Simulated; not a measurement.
Zn₃N₂:
```cif
data_N16Zn24
_chemical_formula_sum 'Zn24 N16'
_space_group_name_H-M_alt 'P 1'
_space_group_IT_number 1
_cell_length_a 8.39030
_cell_length_b 8.39030
_cell_length_c 8.39030
_cell_angle_alpha 109.471
_cell_angle_beta 109.471
_cell_angle_gamma 109.471
loop_
_space_group_symop_operation_xyz
  'x, y, z'
loop_
_atom_site_label
_atom_site_type_symbol
_atom_site_fract_x
_atom_site_fract_y
_atom_site_fract_z
_atom_site_occupancy
Zn1 Zn 0.27724 0.02611 0.04870 1
Zn2 Zn 0.72276 0.97389 0.95130 1
Zn3 Zn 0.47741 0.22854 0.45130 1
Zn4 Zn 0.52259 0.77146 0.54870 1
Zn5 Zn 0.22276 0.27146 0.74887 1
Zn6 Zn 0.77724 0.72854 0.25113 1
Zn7 Zn 0.02259 0.47389 0.75113 1
Zn8 Zn 0.97741 0.52611 0.24887 1
Zn9 Zn 0.04870 0.27724 0.02611 1
Zn10 Zn 0.95130 0.72276 0.97389 1
Zn11 Zn 0.45130 0.47741 0.22854 1
Zn12 Zn 0.54870 0.52259 0.77146 1
Zn13 Zn 0.74887 0.22276 0.27146 1
Zn14 Zn 0.25113 0.77724 0.72854 1
Zn15 Zn 0.75113 0.02259 0.47389 1
Zn16 Zn 0.24887 0.97741 0.52611 1
Zn17 Zn 0.02611 0.04870 0.27724 1
Zn18 Zn 0.97389 0.95130 0.72276 1
Zn19 Zn 0.22854 0.45130 0.47741 1
Zn20 Zn 0.77146 0.54870 0.52259 1
Zn21 Zn 0.27146 0.74887 0.22276 1
Zn22 Zn 0.72854 0.25113 0.77724 1
Zn23 Zn 0.47389 0.75113 0.02259 1
Zn24 Zn 0.52611 0.24887 0.97741 1
N1 N 0.73015 0.48015 0.25000 1
N2 N 0.26985 0.51985 0.75000 1
N3 N 0.76985 0.01985 0.75000 1
N4 N 0.23015 0.98015 0.25000 1
N5 N 0.25000 0.73015 0.48015 1
N6 N 0.75000 0.26985 0.51985 1
N7 N 0.75000 0.76985 0.01985 1
N8 N 0.25000 0.23015 0.98015 1
N9 N 0.48015 0.25000 0.73015 1
N10 N 0.51985 0.75000 0.26985 1
N11 N 0.01985 0.75000 0.76985 1
N12 N 0.98015 0.25000 0.23015 1
N13 N 0.50000 0.00000 0.00000 1
N14 N 0.50000 0.50000 0.50000 1
N15 N 0.00000 0.00000 0.50000 1
N16 N 0.00000 0.50000 0.00000 1
```

This is the PBEsol-relaxed structure.

All from the unnamed program at the PBEsol level (PAW), unless another level is named. Predict the electronic character.

no gap, with almost no states at the Fermi level (zero-gap or semimetallic).

Give the formation energy from the elements (no fitted shifts).

0.039 eV/atom.

Space group Ia-3 (anti-bixbyite). The PBEsol relaxation kept the symmetry of its start. The references are the lowest solids computed at this level, not always the standard phases (solids in place of the gases).

Potentials: the later of the program's two PAW sets.
